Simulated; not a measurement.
MgSe (wurtzite, space group No. 186), PBEsol in a plane-wave PAW code. The conduction-band minimum lies at Γ, with 1 equivalent valley. Second derivatives d²E/dk² of the lowest band at one valley (eV·Å²), along Cartesian directions:

```tsv
direction	d²E/dk²
[100]	39.95
[010]	39.95
[001]	42.71
[110]	39.95
[101]	41.34
[011]	41.34
```

**Question.** Find the principal effective masses, the density-of-states mass and the conductivity mass.

**Answer.** Off-diagonal terms follow from H_xy = H[110] − (H_xx + H_yy)/2, and m*/mₑ = 7.620 eV·Å² over each eigenvalue: 0.18, 0.19, 0.19. One valley's DOS mass (m₁m₂m₃)^(1/3) = 0.19, conductivity mass 3/(Σ 1/mᵢ) = 0.19 mₑ.

**Question.** What effective density of states Nc follows at 300 K for parabolic valleys?

**Answer.** Nc = 2.509e19 × 1 × (0.19)^(3/2) ≈ 2.1e18 cm⁻³.

Space group P6_3mc (wurtzite). The first step of the workflow began from a Materials Project structure, measured or hypothetical; the Crystallography Open Database copy checked does not list it. COD files the formula under space group No. 225. Whether it is the stable phase at ambient conditions was not checked. The cell was relaxed with PBEsol under the symmetry of its start; whether a distortion lowers the energy is not shown. Spin–orbit coupling is left out wherever it is not named.

Potentials: the earlier of the program's two PAW sets. The files were generated under PBE; for other functionals the program regenerates the frozen cores, and for LDA and PBEsol the local potential too.

Edges and masses are those of Kohn–Sham bands, whose gap is no quasiparticle gap.
